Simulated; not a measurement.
# RaMn (CuAu-type structure)

Method: PBE, scalar-relativistic; collinear spin; PAW, 600 eV, Γ-centred 8×8×8 mesh, 0.05 eV Gaussian smearing; PAW files: the program's generated set soft_2.

```
Ra Mn
1.0
     4.17221    0.00000    0.00000
     0.00000    4.17221    0.00000
     0.00000    0.00000    4.19341
Ra Mn
1 1
Direct
  0.00000 0.00000 0.00000
  0.50000 0.50000 0.50000
```

The start was a prototype's sites filled with these elements, not a measured cell.

The geometry is fixed. Moments are started on Mn in several ways. q is the propagation vector of an order in a doubled cell, in units of this cell's reciprocal vectors; doubled cells take an equivalent mesh or are counted from a ferromagnetic run in the same cell, unless said otherwise. Energies count from the first row, the state in which the cell was relaxed.

The starts:
- ferromagnetic
- no spin polarisation
- antiparallel, q = (0, 0, 1/2)
- antiparallel, q = (0, 1/2, 0)
- antiparallel, q = (0, 1/2, 1/2)
- small parallel moments

Question: Which start ends lowest, and how far above it lies the solution without spin polarisation?

Answer: Lowest, alike within 0.5 meV/atom: ferromagnetic; small parallel moments (which grew into the full parallel moments). Without spin polarisation the energy is 1205 meV/atom higher.

```tsv
start	largest typed moment (μB)	ΔE (meV/atom)	gap on the mesh (eV)	P (GPa)	final spin moments (μB)
ferromagnetic	4.63	0.0	metal	0.0	Ra -0.13; Mn 4.22
no spin polarisation	0.00	1205.1	metal	-4.4	none
antiparallel, q = (0, 0, 1/2)	3.50	26.5	metal	0.5	Mn 4.35, -4.35
antiparallel, q = (0, 1/2, 0)	3.50	25.4	metal	0.5	Mn 4.34, -4.34
antiparallel, q = (0, 1/2, 1/2)	3.50	34.7	metal	0.5	Mn 4.39, -4.39
small parallel moments	0.50	0.0	metal	0.0	Ra -0.13; Mn 4.22
```

The program noted a lower state or an instability beside: antiparallel, q = (0, 0, 1/2); antiparallel, q = (0, 1/2, 0); antiparallel, q = (0, 1/2, 1/2). The lower rows of the table may be what it saw.

Without spin polarisation the pressure is 4.4 GPa lower than in the lowest state, so the magnetic solution wants the larger cell.

Only orders that fit these small cells were tried, so the real crystal's order may be another.

These numbers lack spin–orbit coupling. Site moments are of spin, integrated over atomic spheres.

The state of the open shells isn't shown to be the lowest.

Time and hardware: 7 of the runs behind this (inputs of 2 to 4 atoms) took 8.2 s to 1.8 min of wall time each (median 57 s), on 2 threads (processor not recorded). Of these: PBE fixed-volume relaxation (2 atoms), 41 s; PBE single point (5 runs, 2 to 4 atoms), 8.2 s to 1.8 min each. Each time covers all that its run computed. The program was a development build.
